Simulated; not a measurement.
ScSnCN:
Space group P3m1 (No. 156); a = b = 3.584 Å, c = 5.463 Å, α = β = 90.00°, γ = 120.00°

| atom | site | symmetry | x | y | z |
|---|---|---|---|---|---|
| Sc | 1b | 3m. | 0.3333 | 0.6667 | 0.5254 |
| Sn | 1c | 3m. | 0.6667 | 0.3333 | 0.0057 |
| C | 1b | 3m. | 0.3333 | 0.6667 | 0.1102 |
| N | 1c | 3m. | 0.6667 | 0.3333 | 0.6087 |

Relaxed at zero pressure with r²SCAN in a plane-wave PAW code.

Problem. The volume is raised by 3 % and shape and atoms relax at that volume. What pressure results, and how do the axes share the change?

Solution. -3.6 GPa; a 0.6 %, b 0.6 %, c 1.8 %; the energy rises by 5 meV/atom.

Problem. The gap sampled on the k-mesh is 2.18 eV before. And after?

Solution. 2.02 eV.

Problem. Give the new structure.

Solution. 
Space group P3m1 (No. 156); a = 3.605 Å, b = 3.605 Å, c = 5.563 Å, α = 90.00°, β = 90.00°, γ = 120.00°

```json
[
 {"atom": "Sc", "site": "1b", "symmetry": "3m.", "x": "0.3333", "y": "0.6667", "z": "0.5236"},
 {"atom": "Sn", "site": "1c", "symmetry": "3m.", "x": "0.6667", "y": "0.3333", "z": "0.0038"},
 {"atom": "C", "site": "1b", "symmetry": "3m.", "x": "0.3333", "y": "0.6667", "z": "0.1118"},
 {"atom": "N", "site": "1c", "symmetry": "3m.", "x": "0.6667", "y": "0.3333", "z": "0.6108"}
]
```

The phase is kept; no other phase was compared at this pressure.

The start of the workflow was typed in or built on a structure type; neither database checked (COD, Materials Project) lists it. Its standing as an ambient phase is unchecked. The r²SCAN relaxation kept the symmetry of its start; whether a distortion lowers the energy is not shown. The run is not spin-polarised. Scalar-relativistic: spin–orbit coupling is off unless named, which matters more the heavier the elements.

Potentials: the earlier of the program's two PAW sets. The files were generated under PBE; for other functionals the program regenerates the frozen cores, and for LDA and PBEsol the local potential too.
